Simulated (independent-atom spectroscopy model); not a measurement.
## CeVO₄: microprobe k-ratios

Material: CeVO₄, density 4.828 g/cm³ (from a cell in the Crystallography Open Database). Simulated microprobe data: single-scattering Monte Carlo (8000 tracks, Dirac elastic cross sections, Joy-Luo stopping), k-ratios against notional pure-element standards, absorption on the way out, no fluorescence or Coster-Kronig feeding. H to Be give no line. Absorption of lines under 1 keV comes from tables that are poor there, so their k-ratios are uncertain by tens of per cent; lines near an edge of the matrix are ill-defined too.

Input settings:

```yaml
task: "epma"
elements: ["Ce", "V", "O"]
counts: [1, 1, 4]
density: 4.828   # g/cm^3
beam_energy: 15.0   # keV
take_off_angle: 52.5   # deg
```

Beam 15 keV at normal incidence, take-off angle 52.5°.

```
 line  mass share (%)  k-ratio  k / mass fraction  escaping fraction  mean depth (nm)
Ce Lα            54.9    0.477               0.87               0.97              300
 V Kα            20.0    0.199               1.00               0.97              300
 O Kα            25.1    0.135               0.54               0.31              400
```

Run: 0.85 s of CPU time on 1 thread of Intel(R) Xeon(R) Processor @ 2.60GHz (shared host), peak memory 0.87 GiB. The time includes the standards where they had not yet been cached.
